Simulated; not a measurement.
Crystals of one structure type (rock salt) and one family of elements, relaxed and computed with an electronic-structure code at the PBEsol level (PAW).

```json
[
 {"crystal": "LiI", "V (Å³/atom)": "25.70", "K_Hill (GPa)": "22.6"},
 {"crystal": "NaBr", "V (Å³/atom)": "26.02", "K_Hill (GPa)": "?"},
 {"crystal": "CsF", "V (Å³/atom)": "26.41", "K_Hill (GPa)": "25.4"},
 {"crystal": "RbCl", "V (Å³/atom)": "35.02", "K_Hill (GPa)": "16.5"},
 {"crystal": "KBr", "V (Å³/atom)": "35.13", "K_Hill (GPa)": "15.4"},
 {"crystal": "RbBr", "V (Å³/atom)": "40.07", "K_Hill (GPa)": "13.9"},
 {"crystal": "KI", "V (Å³/atom)": "43.00", "K_Hill (GPa)": "12.2"}
]
```

Task: Fit a straight line to ln K against ln V and predict the withheld value.

Result: Least squares on the 6 shown rows: ln K = -1.31 × ln V + (7.441), with a scatter of 5 %. For NaBr this gives 23.9. The run itself gave 21.5, outside the scatter: the line misses something about this case.

All cells were relaxed under the symmetry of their starts (and spin orders); stability against distortions was not tested throughout. Spin–orbit coupling is left out wherever it is not named.

Potentials: the later of the program's two PAW sets.
